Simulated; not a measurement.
## Sn₃As₂ and its competing phases

Method: DFT PBE, scalar-relativistic, plane waves, PAW. Settings: cutoff 420 eV, Γ-centred meshes spaced at most about 0.3 Å⁻¹, and about 0.25 Å⁻¹ or finer for metals (2π included), Gaussian smearing. No spin polarisation.

Formation energies are uncorrected and refer to the elements' standard structures at the same level. The references include grey tin.

These are static total energies at zero pressure. No dispersion correction is applied, so the spacing and binding between layers, chains or molecules are poorly described (Sn3As2 R-3m). In Sn4As3 R-3m an odd number of electrons in the primitive cell allows no gap without spin; a larger cell or a magnetic state could open one. The reference form of As is held partly by dispersion forces, which this level lacks.

The competitors are the elements and 3 reference phases of this chemical system (from databases or known types: Sn3As4, Sn4As3, SnAs), relaxed at the same level; other known phases may be missing.

The candidate was reached from: close-packed anion layers stacked AB, repeated with a shift to B.

Space group R-3m:H (No. 166). a = 4.000 Å, b = 4.000 Å, c = 33.643 Å, α = 90.00°, β = 90.00°, γ = 120.00°
| atom | site | symmetry | x | y | z |
| --- | --- | --- | --- | --- | --- |
| Sn | 6c | 3m | 0.6667 | 0.3333 | 0.0418 |
| Sn | 3b | -3m | 0.3333 | 0.6667 | 0.1667 |
| As | 6c | 3m | 0.3333 | 0.6667 | 0.2505 |

**Question.** Where does it stand against these competitors?

**Answer.** Not stable. Its formation energy is 0.127 eV/atom. The lowest competing mixture at this composition is this:

```csv
phase,space group,source,share of atoms,ΔE_f (eV/atom)
Sn,-,element,0.0667,0.000
Sn4As3,R-3m (No. 166),Materials Project,0.9333,-0.074
```

The mixture lies at -0.069 eV/atom, and the candidate lies 196 meV/atom above it. The candidate matches no cell in the subsets of the Crystallography Open Database and the Materials Project at hand. It is metastable at best. Whether it is a true minimum wasn't tested by phonons.
